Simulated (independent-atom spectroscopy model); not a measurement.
Model calculation of the angle-resolved photoelectron peak ratio of a uniform film on a substrate, with effective attenuation lengths from TPP-2M inelastic mean free paths (nominal band gaps) corrected for elastic scattering by the single-scattering albedo, Dirac-Hartree-Slater cross sections, magic-angle geometry in the dipole approximation. Angles are from the surface normal. Film Nb (8.04 g/cm³) on GaN (6.15 g/cm³), photon energy 1253.6 eV, peaks Nb 3d5/2 (film) and Ga 3p3/2 (substrate).

Attenuation lengths: 1.54 nm for the film peak in the film, 1.66 nm for the substrate peak in the film and 1.76 nm in the substrate.

Question: The model is R = R∞·[1 − exp(−d/(L_f cos θ))]/exp(−d/(L_s cos θ)), with L_f and L_s the lengths of the film and substrate peaks in the film, and R∞ = 2.639 the ratio of the two bulk signals. How thick is the film?

| emission angle (°) | film/substrate ratio |
| --- | --- |
| 0 | 2.95 |
| 10 | 3.01 |
| 20 | 3.21 |
| 30 | 3.61 |
| 40 | 4.33 |
| 45 | 4.90 |
| 50 | 5.71 |
| 55 | 6.91 |

Answer: d = 1.2 nm. At normal emission 1 − exp(−d/L_f) = 0.542 and exp(−d/L_s) = 0.486, which gives R ≈ 2.95.
